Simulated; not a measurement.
## Is this Zn3Se stable against decomposition?

Level of theory: DFT PBE, scalar-relativistic, plane waves, PAW. Settings: cutoff 420 eV, Γ-centred meshes spaced at most about 0.3 Å⁻¹, and about 0.25 Å⁻¹ or finer for metals (2π included), Gaussian smearing. No spin polarisation.

Energies over the elements count from the elements' standard structures at the same level, with no fitted energy shifts.

All energies are static (0 K, no zero-point motion). The reference form of Se is held partly by dispersion forces, which this level lacks.

The competitors are the elements and 2 reference phases of this chemical system (from databases or known types: ZnSe, ZnSe2), relaxed at the same level; other known phases may be missing.

The candidate was reached from: Ti3Ga type (P6_3/mmc).

```cif
data_structure
_symmetry_space_group_name_H-M 'P 1'
_symmetry_Int_Tables_number 1
_cell_length_a 7.0405
_cell_length_b 7.0405
_cell_length_c 3.5969
_cell_angle_alpha 90.000
_cell_angle_beta 90.000
_cell_angle_gamma 120.000
_cell_volume 154.41
loop_
_atom_site_label
_atom_site_type_symbol
_atom_site_fract_x
_atom_site_fract_y
_atom_site_fract_z
_atom_site_occupancy
Zn1 Zn 0.83725 0.67450 0.25000 1
Zn2 Zn 0.16275 0.83725 0.75000 1
Zn3 Zn 0.32550 0.16275 0.25000 1
Zn4 Zn 0.16275 0.32550 0.75000 1
Zn5 Zn 0.83725 0.16275 0.25000 1
Zn6 Zn 0.67450 0.83725 0.75000 1
Se1 Se 0.33333 0.66667 0.25000 1
Se2 Se 0.66667 0.33333 0.75000 1
```

Task: Is it stable, and against what?

Result: Not stable. Its formation energy is 0.039 eV/atom. The lowest competing mixture at this composition is this:

```
phase      space group             source  share of atoms  ΔE_f (eV/atom)
   Zn                -            element          0.5000         -0.0039
 ZnSe  F-43m (No. 216)  Materials Project          0.5000          -0.713
```

The lowest database cell of Zn (-0.0039) lies slightly below the reference, hence the non-zero entry.

The mixture lies at -0.358 eV/atom, and the candidate lies 0.40 eV/atom above it. The candidate matches no cell in the subsets of the Crystallography Open Database and the Materials Project at hand. A phase this far over the hull is unlikely to be made.
